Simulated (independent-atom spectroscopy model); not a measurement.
**X-ray reflectivity of GaN / Ir / WO₃ / Si**

Calculated: specular X-ray reflectivity by Parratt recursion with Névot-Croce roughness and Henke factors; no beam divergence or background; θ is the grazing angle of incidence, not 2θ. Photon energy 10000 eV; layers from the top.

```csv
layer,density (g/cm³),thickness (nm),roughness of its top (nm)
GaN,5.98,11.6,0.66
Ir,22.41,44.6,0.37
WO₃,6.2,4.1,0.52
Si,2.33,substrate,0.56
```

| θ (°) | log₁₀ R |
| --- | --- |
| 0.06 | 0.00 |
| 0.07 | 0.00 |
| 0.08 | 0.00 |
| 0.09 | -0.01 |
| 0.1 | -0.01 |
| 0.11 | -0.01 |
| 0.12 | -0.01 |
| 0.13 | -0.01 |
| 0.14 | -0.01 |
| 0.15 | -0.01 |
| 0.16 | -0.01 |
| 0.17 | -0.01 |
| 0.18 | -0.01 |
| 0.19 | -0.01 |
| 0.2 | -0.02 |
| 0.21 | -0.02 |
| 0.22 | -0.02 |
| 0.23 | -0.02 |
| 0.24 | -0.02 |
| 0.25 | -0.03 |
| 0.26 | -0.03 |
| 0.27 | -0.04 |
| 0.28 | -0.05 |
| 0.29 | -0.06 |
| 0.3 | -0.07 |
| 0.31 | -0.09 |
| 0.32 | -0.11 |
| 0.33 | -0.13 |
| 0.34 | -0.15 |
| 0.35 | -0.16 |
| 0.36 | -0.16 |
| 0.37 | -0.15 |
| 0.38 | -0.14 |
| 0.39 | -0.13 |
| 0.4 | -0.13 |
| 0.41 | -0.13 |
| 0.42 | -0.13 |
| 0.43 | -0.14 |
| 0.44 | -0.16 |
| 0.45 | -0.20 |
| 0.46 | -0.25 |
| 0.47 | -0.34 |
| 0.48 | -0.48 |
| 0.49 | -0.65 |
| 0.5 | -0.83 |
| 0.51 | -0.93 |
| 0.52 | -1.09 |
| 0.53 | -1.28 |
| 0.54 | -1.28 |
| 0.55 | -1.27 |
| 0.56 | -1.40 |
| 0.57 | -1.58 |
| 0.58 | -1.52 |
| 0.59 | -1.37 |
| 0.6 | -1.37 |
| 0.61 | -1.51 |
| 0.62 | -1.67 |
| 0.63 | -1.58 |
| 0.64 | -1.43 |
| 0.65 | -1.43 |

The reflectivity stays below one half from 0.47° on. Away from its ends the grid shows 3 minima deeper than 0.02 in log₁₀ R, and log₁₀ R is -1.4 at 0.65°.
